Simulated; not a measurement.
A starting guess for HfTe:

```
CELL_PARAMETERS angstrom
      3.54363     0.00000     0.00000
      0.00000     3.54363     0.00000
      0.00000     0.00000     3.54363
ATOMIC_POSITIONS crystal
  Hf 0.00000 0.00000 0.00000
  Te 0.50000 0.50000 0.50000
```

Problem. What pressure does r²SCAN (plane waves, PAW) find here?

Solution. -1.1 GPa.

Problem. Cell and atoms are relaxed under the start's symmetry. What changes?

Solution. The volume shrinks by 1.0 % and the energy changes by -1 meV/atom; space group Pm-3m. Structure at the end of this first relaxation, on a coarse k-mesh:
```
CELL_PARAMETERS angstrom
      3.53219     0.00000     0.00000
      0.00000     3.53219     0.00000
      0.00000     0.00000     3.53219
ATOMIC_POSITIONS crystal
  Hf 0.00000 0.00000 0.00000
  Te 0.50000 0.50000 0.50000
```

The cell is a constructed one: a structure type filled with these elements; neither database checked (COD, Materials Project) lists it. Whether it is the stable phase at ambient conditions was not checked. The cell was relaxed with r²SCAN under the symmetry of its start; whether a distortion lowers the energy is not shown. The run is not spin-polarised. Scalar-relativistic: spin–orbit coupling is off unless named, which matters more the heavier the elements.

Potentials: the earlier of the program's two PAW sets. The files were generated under PBE; for other functionals the program regenerates the frozen cores, and for LDA and PBEsol the local potential too.
